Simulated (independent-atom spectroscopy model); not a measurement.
# X-ray reflectivity of Sc / In₂O₃ / W / Pd / Si

Calculated: specular X-ray reflectivity by Parratt recursion with Névot-Croce roughness and Henke factors; no beam divergence or background; θ is the grazing angle of incidence, not 2θ. Photon energy 8047.8 eV; layers from the top.

```tsv
layer	density (g/cm³)	thickness (nm)	roughness of its top (nm)
Sc	2.8	8.57	0.53
In₂O₃	7.09	2.5	0.55
W	18.01	6.45	0.43
Pd	10.76	4.76	0.15
Si	2.33	substrate	0.62
```

(θ (°), log₁₀ R): (0.090, -0.02), (0.130, -0.04), (0.170, -0.05), (0.210, -0.07), (0.250, -0.10), (0.290, -0.13), (0.330, -0.19), (0.370, -0.24), (0.410, -0.26), (0.450, -0.26), (0.490, -0.30), (0.530, -0.44), (0.570, -0.75), (0.610, -1.22), (0.650, -1.65), (0.690, -1.84), (0.730, -1.88), (0.770, -1.94), (0.810, -2.18), (0.850, -2.80), (0.890, -4.28), (0.930, -2.85), (0.970, -2.59), (1.010, -2.62), (1.050, -2.70), (1.090, -2.63), (1.130, -2.53), (1.170, -2.54), (1.210, -2.70), (1.250, -3.01), (1.290, -3.48), (1.330, -4.05), (1.370, -4.33), (1.410, -4.17), (1.450, -3.93), (1.490, -3.81), (1.530, -3.84), (1.570, -3.98), (1.610, -3.98), (1.650, -3.77), (1.690, -3.60), (1.730, -3.53), (1.770, -3.54), (1.810, -3.59), (1.850, -3.63), (1.890, -3.70), (1.930, -3.85), (1.970, -4.12), (2.010, -4.63), (2.050, -5.85), (2.090, -5.46), (2.130, -4.89), (2.170, -4.74), (2.210, -4.73), (2.250, -4.75), (2.290, -4.72), (2.330, -4.66), (2.370, -4.60), (2.410, -4.58), (2.450, -4.61)

The reflectivity stays below one half from 0.49° on. Away from its ends the grid shows 5 minima deeper than 0.02 in log₁₀ R, and log₁₀ R is -4.6 at 2.45°.
